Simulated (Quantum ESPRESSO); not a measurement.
# CsI: field gradients at the nuclei

```xyz
8
Lattice="11.0160 0.0000 0.0000 0.0000 5.4974 0.0000 0.0000 0.0000 7.8252" Properties=species:S:1:pos:R:3 pbc="T T T"
Cs     1.3072     1.3743     1.9620
Cs     9.7088     4.1230     5.8632
Cs     4.2008     4.1230     5.8746
Cs     6.8151     1.3743     1.9506
I      1.4466     1.3743     5.8757
I      9.5693     4.1230     1.9495
I      4.0614     4.1230     1.9631
I      6.9546     1.3743     5.8621
```
Geometry: a computed entry of the Materials Project; it was not checked against measured cells. It is CsI in Pnma; whether this form has been observed was not checked. Stability against distortions was not tested.

Principal values are ordered |Vxx| ≤ |Vyy| ≤ |Vzz|, η = (Vxx − Vyy)/Vzz, and C_Q = eQVzz/h is given by its size. Cores are frozen. Cs had no test against all-electron runs. Spin–orbit coupling is left out, a limit on Cs.

Quadrupole moments taken as inputs (sizes, barn, from the tables of PySCF and pymatgen): ¹³³Cs 0.00343, ¹²⁷I 0.696.

Problem. What do the calculations give at each independent site (field gradients by the PAW reconstruction of the field gradient on a scalar-relativistic PBE ground state (a modified build of Quantum ESPRESSO, JTH datasets), 20 Ha, k-mesh 2×4×3 through Γ)?

Solution. 
```csv
site,site symmetry,Vzz (10²¹ V/m²),η_Q,∣C_Q∣ (MHz)
"Cs (atoms 1, 2, 3, 4)",m,0.34,0.29,0.028 (¹³³Cs)
"I (atoms 5, 6, 7, 8)",m,under 0.2,–,under 3.3 (¹²⁷I)
```
